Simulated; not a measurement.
Nb₂O₅:
```
CELL_PARAMETERS angstrom
      6.44735     1.91194     0.00000
     -6.44735     1.91194     0.00000
     -0.04938     0.00000     3.98262
ATOMIC_POSITIONS crystal
  Nb 0.85364 0.14636 0.93346
  Nb 0.14636 0.85364 0.06654
  O  0.85122 0.14878 0.48797
  O  0.14878 0.85122 0.51203
  O  0.00000 0.00000 0.00000
  O  0.68479 0.31521 0.00395
  O  0.31521 0.68479 0.99605
```

Relaxed with r²SCAN.

### Question
Give charges and volumes of the independent atoms from Bader basins, with the unnamed program at the r²SCAN level (PAW).

### Answer


```csv
atom,Bader charge (e),Bader volume (Å³)
Nb1,+2.88,9.5
O3,-1.08,15.8
O5,-1.15,17.7
O6,-1.23,13.6
```

Space group C2/m. The first step of the workflow began from a Materials Project structure, measured or hypothetical; the Crystallography Open Database copy checked does not list it. COD files the formula under space group No. 3, 15, 139, so this cell is another polymorph or a model. Whether it is the stable phase at ambient conditions was not checked. The cell was relaxed with r²SCAN under the symmetry of its start; its stability against distortions is not shown here. No spin polarisation was allowed.

Potentials: the later of the program's two PAW sets.
